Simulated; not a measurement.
## From formation energies to a reaction energy: Sn2GeSe2

All numbers below come from DFT PBE, scalar-relativistic, plane waves, PAW. All cells share a 420 eV cutoff and Γ-centred k meshes spaced at most about 0.3 Å⁻¹ (about 0.25 or finer for metals, 2π included). No spin polarisation.

The zero of energy is the elements' standard structures at the same level; no fitted shifts are applied. The references include grey tin.

These are static total energies at zero pressure. Weakly bound directions are ill-defined at this level, which has no dispersion term (SnSe Pnma). The reference form of Se is held partly by dispersion forces, which this level lacks.

A trial structure of Sn2GeSe2 (reached from: BaP2Pd2 type (P4/mmm); relaxed: space group P4/mmm (No. 123), a = 4.180 Å, c = 7.690 Å) has a formation energy of 0.195 eV/atom. At its composition the lowest mixture among the elements and 8 reference phases computed alike (others may be missing) consists of these:

```tsv
phase	source	ΔE_f (eV/atom)
Ge (solid)	element	-0.003
SnSe (Pnma)	Materials Project	-0.438
```

The lowest database cell of Ge (-0.003) lies slightly below the reference, hence the non-zero entry.

Problem. Write the balanced decomposition and find its energy per atom, per formula unit and per mole of formula units.

Solution. Balancing Sn, Ge and Se gives Sn2GeSe2 → Ge + 2 SnSe. The left side holds 5 atoms, and the products take 1/5 (Ge) and 4/5 (SnSe) of them. The mixture therefore lies at 1/5 × (-0.003) + 4/5 × (-0.438) = -0.351 eV/atom. The reaction energy is -0.351 − (0.195) = -0.546 eV/atom. Times 5 atoms that is -2.730 eV per Sn2GeSe2, and times 96.485 it is -263 kJ per mole of Sn2GeSe2. Decomposition is downhill, so the trial structure is unstable against this mixture.
